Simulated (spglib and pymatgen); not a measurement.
**AlRh: one structure**

Space group Pm-3m (No. 221); a = b = c = 2.977 Å, α = β = γ = 90.00°

| atom | site | symmetry | x | y | z |
|---|---|---|---|---|---|
| Al | 1a | m-3m | 0.0000 | 0.0000 | 0.0000 |
| Rh | 1b | m-3m | 0.5000 | 0.5000 | 0.5000 |

### Question
Which lines does a powder of this crystal give with Co Kα radiation (λ = 1.79026 Å)?

### Answer
Simulated powder pattern, Co Kα, λ = 1.79026 Å (kinematic, ideal powder, no thermal factors, no anomalous dispersion; the 30 strongest lines at most, above 1 %, up to 2θ = 90°):

| 2θ (°) | d (Å) | I/Imax (%) | hkl |
|---|---|---|---|
| 34.99 | 2.977 | 50 | (100) |
| 50.32 | 2.105 | 100 | (110) |
| 62.76 | 1.719 | 12 | (111) |
| 73.93 | 1.489 | 16 | (200) |
| 84.49 | 1.331 | 16 | (210) |

Coordinates from mp-364 of the Materials Project (computed, not measured). By spglib and pymatgen, symprec 0.01 Å.
